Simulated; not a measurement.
Each is relaxed and computed with DFT-r²SCAN with PAW potentials. Which is the only metal?
A) TiNi4GeO8, F-43m (Pearson symbol cF56)
B) BaTiB2O6, R-3 (Ba on 3a, Ti on 3b, B on 6c, O on 18f)
C) Ti2AlGe3, Amm2 (Pearson symbol oS12)
D) GeTePt, P2_13 (Ge on 4a, Te on 4a, Pt on 4a)

C, Ti2AlGe3, Amm2 (Pearson symbol oS12). Ti2AlGe3: metal; TiNi4GeO8: gap 2.07 eV (indirect); BaTiB2O6: gap 2.91 eV; GeTePt: gap 0.37 eV (indirect). Spin orders computed, not proven ground states: TiNi4GeO8, F-43m (Pearson symbol cF56) ferromagnetic. Standing as an ambient phase not checked: Ti2AlGe3, Amm2 (Pearson symbol oS12); TiNi4GeO8, F-43m (Pearson symbol cF56); BaTiB2O6, R-3 (Ba on 3a, Ti on 3b, B on 6c, O on 18f); GeTePt, P2_13 (Ge on 4a, Te on 4a, Pt on 4a). Perhaps ordered models of mixed-site phases: Ti2AlGe3, Amm2 (Pearson symbol oS12); TiNi4GeO8, F-43m (Pearson symbol cF56). All cells were relaxed under the symmetry of their starts (and spin orders); stability against distortions was not tested throughout. Rows with no word on spin ran without spin polarisation. No Hubbard U is applied. Spin–orbit coupling is left out wherever it is not named.

Potentials: the later of the program's two PAW sets.
